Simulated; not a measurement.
ZnGeP2:
```
ZnGeP2
1.0
   -2.72338     2.72338     5.36529
    2.72338    -2.72338     5.36529
    2.72338     2.72338    -5.36529
Ge Zn P
2 2 4
Direct
  0.50000   0.50000   0.00000
  0.25000   0.75000   0.50000
  0.00000   0.00000   0.00000
  0.75000   0.25000   0.50000
  0.37500   0.37919   0.50419
  0.62081   0.12500   0.99581
  0.87500   0.87081   0.49581
  0.12919   0.62500   0.00419
```

Relaxed with r²SCAN. Independent-particle spectrum: no excitons, no local fields, no scissors shift; 0.1 eV broadening; ε₁ of the summed bands alone.

**Question.** Tabulate the dielectric function from r²SCAN in a plane-wave PAW code.

**Answer.** 

```csv
E (eV),ε₁ xx,ε₂ xx,ε₁ zz,ε₂ zz
0.0,10.70,0.00,10.87,0.00
0.3,10.76,0.00,10.93,0.00
0.6,10.93,0.00,11.11,0.00
0.9,11.24,0.00,11.44,0.00
1.2,11.73,0.00,11.97,0.00
1.5,12.49,0.00,12.80,0.00
1.8,13.80,0.01,14.34,0.07
2.1,16.09,0.73,16.72,0.96
2.4,20.86,4.51,21.54,7.11
2.7,16.24,11.13,13.79,11.01
3.0,12.46,10.21,13.93,8.75
3.3,12.39,10.21,12.70,10.07
3.6,11.21,12.15,13.90,13.49
3.9,11.20,12.45,13.54,15.44
4.2,11.52,14.22,6.73,21.47
4.5,7.91,17.31,1.23,18.37
4.8,4.17,19.03,0.47,13.89
5.1,-0.96,16.97,-1.60,12.86
5.4,-0.26,14.53,0.06,10.82
5.7,-4.04,14.55,-1.05,12.17
6.0,-5.83,11.05,-2.42,11.87
6.3,-4.87,9.05,-4.26,10.15
6.6,-4.73,7.83,-4.71,8.35
6.9,-4.58,6.89,-4.27,7.04
7.2,-4.73,6.25,-4.63,6.39
7.5,-4.61,5.12,-4.57,5.06
7.8,-4.55,3.96,-4.21,4.32
8.1,-3.78,3.19,-3.97,3.44
8.4,-3.16,2.97,-3.38,3.01
8.7,-2.92,2.85,-2.82,2.64
9.0,-2.75,2.67,-2.63,2.71
9.3,-2.68,2.35,-2.66,2.36
9.6,-2.46,2.05,-2.50,1.99
9.9,-2.15,1.87,-2.10,1.76
10.2,-2.08,1.86,-1.85,1.78
10.5,-2.04,1.63,-1.86,1.69
10.8,-1.87,1.43,-1.72,1.49
11.1,-1.75,1.33,-1.63,1.45
11.4,-1.65,1.16,-1.58,1.29
11.7,-1.49,1.00,-1.49,1.09
12.0,-1.34,0.91,-1.33,1.01
```

**Question.** From ε at 2.6 eV (xx: 18.01 + 10.39i), find n, k, the normal reflectivity and the absorption coefficient.

**Answer.** n = 4.40, k = 1.179, R = 42 %, α = 2kE/ħc = 310000 cm⁻¹.

With all bands, ε∞ without local fields is 10.8 (xx = yy), 10.9 (zz).

Space group I-42d (chalcopyrite). Symmetry was held in the r²SCAN relaxation; of distortions, only those at the zone centre were tested. Spin–orbit coupling is left out wherever it is not named.

Potentials: the later of the program's two PAW sets.
